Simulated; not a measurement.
Mg$_{2}$BeN$_{2}$ in space group I4/mmm (No. 139; Mg on 4e, Be on 2a, N on 4e) at seven volumes, DFT-PBEsol with PAW potentials, shape and atoms relaxed at each. One row is withheld.

| V (Å³/atom) | P (GPa) | gap on the k-mesh (eV) |
|---|---|---|
| 9.676 | 13.78 | 1.23 |
| 9.995 | 8.46 | 1.13 |
| 10.314 | ? | ? |
| 10.633 | 0.00 | 0.95 |
| 10.952 | -3.36 | 0.85 |
| 11.271 | -6.23 | 0.76 |
| 11.590 | -8.67 | 0.67 |

Fit the shown pressures and predict the withheld one.

Third-order Birch–Murnaghan: P = (3/2)B₀(x^(7/2) − x^(5/2))[1 + (3/4)(B′ − 4)(x − 1)] with x = (V₀/V)^(2/3). Least squares on the six rows gives V₀ = 10.632 Å³/atom, B₀ = 120.3 GPa, B′ = 4.14. At V = 10.314, x = 1.0205 and P = 3.89 GPa. The run itself gave 3.91 GPa.

Do the same for the gap.

A parabola in y = ln(V/V₀) gives E_g = 0.95 + (-3.1)y + (-1)y² eV; at y = -0.0304 that is 1.04 eV. The run gave 1.04 eV.

The start of the workflow was typed in or built on a structure type; neither database checked (COD, Materials Project) lists it. Whether it is the stable phase at ambient conditions was not checked. The PBEsol relaxation kept the symmetry of its start; its stability against distortions is not shown here.

Potentials: the earlier of the program's two PAW sets. The files were generated under PBE; for other functionals the program regenerates the frozen cores, and for LDA and PBEsol the local potential too.
